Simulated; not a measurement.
An unnamed-code run. Input:

Unnamed-code input:
```yaml
crystal:
  lattice:
    - [5.0734001656, 0.0, 0.0]
    - [0.0, 5.0734001656, 0.0]
    - [0.0, 0.0, 5.0734001656]
  atoms:
    - { symbol: La, position: [0.0, 0.5, 0.5] }
    - { symbol: La, position: [0.5, 0.0, 0.5] }
    - { symbol: La, position: [0.5, 0.5, 0.0] }
    - { symbol: Tl, position: [0.0, 0.0, 0.0] }
kpoints:
  mp_grid: { grid: [8, 8, 8] }
  band_path:
    path:
      - [[0.0, 0.0, 0.0], [0.0, 0.5, 0.0], [0.5, 0.5, 0.0], [0.0, 0.0, 0.0], [0.5, 0.5, 0.5], [0.0, 0.5, 0.0]]  # Γ-X-M-Γ-R-X
      - [[0.5, 0.5, 0.5], [0.5, 0.5, 0.0]]  # R-M
    npoints: 18
hamiltonian:
  xc: r2scan
  pseudopotentials: { kind: paw }
magnetization: { spin_polarized: true }
scf:
  n_extra_bands: 9
  convergence: { dr2_threshold: 0.0000000001 }
  occupations: { method: gaussian, width: 0.1 }
checkpoint: { write: metal.run }
output:
  forces: true
  stress: true
  eigenvalues: true
  cutoff_correction: 700 eV
  dos:
    e_range: [-15.0, 12.0]
    de: 0.05
    nscf_kmesh: { grid: [12, 12, 12] }
    projected: { site_lists: { cell: [La, Tl] } }
```

Output (shortened):

```
La: projections on atomic orbitals take those of the free atom [Kr 4d10] 4f0 5s2 5p6 5d1 6s2, of charge +0.00 (hamiltonian.pseudopotentials.projection_atoms) …
Pseudopotentials: kind: paw
Pseudopotential: La, paw, valence charge 11
Pseudopotential: Tl, paw, valence charge 13
Functional definition: r2SCAN
Crystal: 4 atoms, lattice volume = 130.586 Å³
Basis set: ecut = 500 eV, 3287 PW (Γ), exchange–correlation on 160×160×160 points (64 copies of the dense FFT grid, shifted against one another)
Bands: 32, of which v1, the nominal top of the filled ones, is band 23 counted from 1 (22 counted from 0)
Symmetry: 48 space group operations
Space group: Pm-3m (ITA 221), of the structure as read, at distance tolerance 5.1e-5 Å
k-points: 35 of 512
PAW frozen core: La, regenerated for the run's functional
PAW frozen core: Tl, regenerated for the run's functional
Initial density: superposition of atomic densities (chi_scale 0.1, normalization cell, long waves kept (reshape's long-wave potential 0.00 eV rms))
Initial wavefunctions: pseudopotential atomic-orbital guess
Eigensolver: davidson
Functional: x = r2scan, c = r2scan; τ floored in thin density (d = 2e-4 eV/Å³)
SCF iter   1: F=—  HF=-30253.606996 eV  |F-HF|=—  |Δ(HF+E_count)|=         —  Δρ=2.08e-2 (↑2.08e-2 ↓1.46e-2)  dr2=3.27e0  dr2_τ=6.89e-3  dr2_m=5.04e-2  M=0.443 μB ∫|m|=0.445 μB  β_m=0.61  ethr=3.10e-3  ⟨swp⟩=5.4  Hψ=10267  notcnv=0
Mixer restart at iter 1: flushing history
all-band conjugate gradients solve this SCF's bands
preconditioner: auto → Kerker (q_TF=auto, 2.293 Å⁻¹)
spin=Collinear: Kerker preconditioning applied to the charge; magnetization (m = ρ↑ − ρ↓) channel mixes plain (no charge-response kernel on spin).
SCF iter   2: F=—  HF=-30253.720533 eV  |F-HF|=—  |Δ(HF+E_count)|=   1.14e-1  Δρ=1.35e-2 (↑1.35e-2 ↓1.06e-2)  dr2=1.54e0  dr2_τ=4.00e-3  dr2_m=8.73e-3  M=0.445 μB ∫|m|=0.447 μB  β_m=0.30  ethr=3.10e-3  ⟨swp⟩=2.9  Hψ=3758  notcnv=0  defer=226  κ⁻¹=1.0e0(r=1)
SCF iter   3: F=—  HF=-30253.834677 eV  |F-HF|=—  |Δ(HF+E_count)|=   1.14e-1  Δρ=5.96e-3 (↑4.15e-3 ↓5.96e-3)  dr2=1.43e-1  dr2_τ=1.14e-3  dr2_m=1.24e-2  M=0.415 μB ∫|m|=0.431 μB  β_m=0.30  ethr=3.10e-3  ⟨swp⟩=3.3  Hψ=3778  notcnv=0  defer=226  κ⁻¹=1.8e-2(r=2)
SCF iter   4: F=—  HF=-30253.851474 eV  |F-HF|=—  |Δ(HF+E_count)|=         —  Δρ=4.42e-3 (↑4.19e-3 ↓4.42e-3)  dr2=3.84e-2  dr2_τ=7.16e-4  dr2_m=1.43e-2  M=0.427 μB ∫|m|=0.446 μB  β_m=0.30  ethr=3.12e-4  ⟨swp⟩=3.3  Hψ=3835  notcnv=0  defer=227
Mixer restart at iter 4: flushing history
SCF iter   5: F=—  HF=-30253.868714 eV  |F-HF|=—  |Δ(HF+E_count)|=   1.72e-2  Δρ=3.20e-3 (↑3.13e-3 ↓3.20e-3)  dr2=2.31e-2  dr2_τ=3.61e-4  dr2_m=7.67e-3  M=0.446 μB ∫|m|=0.465 μB  β_m=1.00  ethr=8.34e-5  ⟨swp⟩=1.5  Hψ=2286  notcnv=0  defer=227  κ⁻¹=1.0e0(r=1)
SCF iter   6: F=—  HF=-30253.895257 eV  |F-HF|=—  |Δ(HF+E_count)|=   2.65e-2  Δρ=8.06e-4 (↑6.94e-4 ↓8.06e-4)  dr2=3.57e-3  dr2_τ=1.70e-5  dr2_m=7.73e-5  M=0.541 μB ∫|m|=0.566 μB  β_m=1.00  ethr=5.03e-5  ⟨swp⟩=2.6  Hψ=4077  notcnv=0  defer=227  κ⁻¹=1.9e-3(r=2)
SCF iter   7: F=—  HF=-30253.897600 eV  |F-HF|=—  |Δ(HF+E_count)|=   2.34e-3  Δρ=4.40e-4 (↑2.40e-4 ↓4.40e-4)  dr2=7.23e-4  dr2_τ=8.89e-6  dr2_m=7.64e-5  M=0.699 μB ∫|m|=0.739 μB  β_m=1.00  ethr=7.77e-6  ⟨swp⟩=2.0  Hψ=3733  notcnv=0  defer=227  κ⁻¹=6.4e-4(r=3)
SCF iter   8: F=—  HF=-30253.898139 eV  |F-HF|=—  |Δ(HF+E_count)|=   5.40e-4  Δρ=3.51e-4 (↑1.89e-4 ↓3.51e-4)  dr2=4.87e-4  dr2_τ=2.61e-6  dr2_m=5.20e-5  M=0.741 μB ∫|m|=0.786 μB  β_m=1.00  ethr=1.57e-6  ⟨swp⟩=2.1  Hψ=3799  notcnv=0  defer=220  κ⁻¹=4.7e-4(r=4)
SCF iter  21: F=-30253.898577 eV  HF=-30253.898577 eV  |F-HF|=3.64e-12  |Δ(HF+E_count)|=  2.69e-10  Δρ=4.63e-8 (↑4.63e-8 ↓4.52e-8)  dr2=4.16e-12  dr2_τ=9.61e-14  dr2_m=1.27e-12  M=0.870 μB ∫|m|=0.946 μB  ethr=1.00e-12  ⟨swp⟩=15.1  Hψ=13093  notcnv=0
SCF 1 converged in 21 iterations: F = -30253.898577 eV  dr2 = 4.16e-12
Stability not checked (another_mixer)
NSCF: frozen V_eff on 110 k-points
NSCF: frozen V_eff on 84 k-points
SCF converged after 21 iterations
Magnetization: 0.8697 μB (23.4348 up, 22.5652 down)
Absolute magnetization: 0.9478 μB (∫|ρ↑−ρ↓|, with the PAW one-centre terms)
Spin contamination: 0.0274 ħ² per cell (⟨S²⟩ above its minimum at these occupations)
Per-site moments (μB) at R_I (Å): [(0.19346439155403627, 1.4798172100670943), (0.19346439155403636, 1.4798172100670943), (0.19346439155403627, 1.4798172100670943), (-0.02155594541077191, 1.4798172100670943)]
Free energy (F): -30253.898577 eV
Harris-Foulkes:  -30253.898577 eV  (|F-HF|=3.64e-12)
Internal energy: -30253.874972 eV  (E = F + TS)
E sigma→0 (E₀):  -30253.886774 eV
Entropy (-TS):   -0.023605 eV (-5.901 meV/atom)
Estimated correction to a cutoff of 700 eV: -0.004662 eV
Fermi energy:    11.848250 eV
--- Per-component energies (eV) ---
  E_band       = -106.246596
  E_kinetic    = 916.892195
  E_local      = -1843.791790  (includes V_loc(G=0)·N_el)
  E_nonlocal   = 595.271494
  E_hartree    = 648.729394
  E_xc         = -614.864160
  E_vxc        = -638.995469  (∫ρ·V_xc dr)
  E_paw        = -26505.807352  (= ΣΔE_a)
  E_vpaw       = -470.267865  (= ΣTr[D̂ρ^β])
  E_aug_tail   = 0.000020  (compensation charges beyond the density's cutoff)
  E_vtau       = 37.186022  (kinetic-family band-sum trace: ∫τ·v_τ [+ j·A + Jᵃ·Aᵃ] dr)
  E_ewald      = -3451.550071
  E_core_change = 1.245298  (= ΣΔE_core)
  E_smearing   = -0.023605  (= −TS)
  E_closure    = 0.000000  (closes the sum)
  Σ components = -30253.898577   (vs F -30253.898577, Δ=0.00e0)
  [band-id]    e_kinetic+e_local+e_nonlocal+2·e_hartree+e_vxc+e_vpaw+e_augmentation_tail+e_vtau = -106.246604   (vs E_band -106.246596, Δ=-8.00e-6)
--- Forces (eV/Å), atoms counted from 1 ---
  atom   1  La     0.00000000     0.00000000     0.00000000
  atom   2  La     0.00000000     0.00000000     0.00000000
  atom   3  La     0.00000000     0.00000000     0.00000000
  atom   4  Tl     0.00000000     0.00000000     0.00000000
  max |Σ_I F_I| component: 0.0 eV/Å
--- Stress (GPa, compression-positive) ---
        0.002438       0.000000       0.000000
        0.000000       0.002438       0.000000
        0.000000       0.000000       0.002438
  P = ⅓ Tr σ = 0.0024 GPa (0.024 kbar)
  The stress holds the Pulay correction. Without it, at fixed plane waves, as pw.x and ABINIT print it: P = -0.0225 GPa
  The stress includes an estimate of the error left by incomplete SCF convergence (largest component 0.0000 GPa).
--- Band table (eV; the first three rows and the last of 70) ---
  k-point 0 ↑: bands = ["-22.3153", "-21.9653", "-21.9653", "-6.2089", "-6.2089", "-6.2089", "-5.2869", "-5.2869", "-5.2869", "-4.8474", "-4.8474", "-4.8474", "0.4532", "0.4532", "0.4532", "0.4612", "0.4612", "4.6776", "8.9029", "10.7821", "10.7821", "10.7821", "11.0446", "11.0446", "12.7112", "12.7112", "12.7112", "13.3966", "13.8562", "13.8562", "13.8562", "13.9414"]
  k-point 1 ↑: bands = ["-22.3038", "-21.9774", "-21.9651", "-6.1822", "-6.1822", "-6.1690", "-5.3009", "-5.3009", "-5.2960", "-4.9148", "-4.8702", "-4.8702", "0.4536", "0.4618", "0.4618", "0.4669", "0.4681", "4.7866", "9.0597", "10.8112", "10.8358", "10.8383", "10.8383", "11.1943", "12.5521", "12.6310", "12.6310", "13.3487", "13.7941", "13.8582", "13.8582", "13.9355"]
  k-point 2 ↑: bands = ["-22.2716", "-22.0108", "-21.9645", "-6.1096", "-6.1096", "-6.0515", "-5.3452", "-5.3452", "-5.3177", "-5.0976", "-4.9226", "-4.9226", "0.4547", "0.4804", "0.4828", "0.4828", "0.4845", "5.0754", "9.4811", "10.2098", "10.8868", "10.9360", "10.9360", "11.6155", "12.5710", "12.5710", "12.5887", "13.2209", "13.5882", "13.8285", "13.8285", "13.9007"]
  k-point 34 ↓: bands = ["-21.9989", "-21.9989", "-21.9989", "-6.5299", "-5.9349", "-5.9349", "-5.9349", "-4.7686", "-4.7686", "-4.7526", "-4.7526", "-4.7526", "0.4558", "0.4558", "0.4558", "0.5112", "0.5112", "5.0240", "11.0392", "11.0392", "11.0392", "12.0521", "12.0521", "12.0521", "13.2089", "13.5060", "13.5060", "13.5060", "13.6402", "13.6402", "13.6402", "13.9388"]
  band table: 32 of 32 bands, residual norms ≤ 1.0e-3 eV
```

Cost: around 3 core-minutes (rough) on shared cores.

The workflow started from a Materials Project entry (that database holds measured and hypothetical structures alike); the Crystallography Open Database files this formula in space group No. 221, but the cells were not matched. Its standing as an ambient phase is unchecked. The cell was relaxed with r²SCAN under the symmetry of its start; whether a distortion lowers the energy is not shown. The run started spin-polarised, from site moments left out of the input above. The final state is ferromagnetic, the only order run, not a proven ground state. Its moment is not converged in mesh and smearing: a 7×7×7 mesh with a width of 0.05 eV, in nearly the same cell, gave 1.17 μB per cell against 0.87 μB here. Other orbital occupations within this spin state were not tried. Scalar-relativistic: spin–orbit coupling is off unless named, which matters more the heavier the elements.

Potentials: the later of the program's two PAW sets.

The unnamed code is a plane-wave DFT program.
